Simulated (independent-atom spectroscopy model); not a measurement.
**CsH: X-ray fluorescence**

Material: CsH, density 3.432 g/cm³ (from a cell in the Crystallography Open Database). Calculated with the Sherman equation for a thick sample under monochromatic light: primary fluorescence only, ideal detector. Only a fixed set of main lines is modelled (Kα, Kβ; from Sc Lℓ, Lη, Lα, Lβ1-4,6,15, Lγ1-3; from Gd Mα and Mβ, which are rough), and Siegbahn partners within 80 eV are merged at their weighted mean. Lines under 1 keV or 0.3 % are left out.

Conditions: 22.163 keV photons, incidence 90°, take-off 30° from the surface.

| energy (keV) | assignment | relative intensity | depth (μm) |
| --- | --- | --- | --- |
| 3.795 | Cs Lℓ | 2.8 | 3.1 |
| 4.142 | Cs Lη | 1.5 | 3.8 |
| 4.285 | Cs Lα1,2 | 100.0 | 4.2 |
| 4.620 | Cs Lβ1 | 71.6 | 5.0 |
| 4.690 | Cs Lβ3,4 | 52.6 | 5.2 |
| 4.781 | Cs Lβ6 | 1.1 | 5.5 |
| 4.935 | Cs Lβ2,15 | 21.5 | 5.9 |
| 5.281 | Cs Lγ1 | 5.4 | 2.5 |
| 5.549 | Cs Lγ2,3 | 4.6 | 2.0 |

The depth is the 1/e sampling depth of each line in this geometry.

No peak is listed for H: its lines are not excited, lie outside the range or fall under the cut.
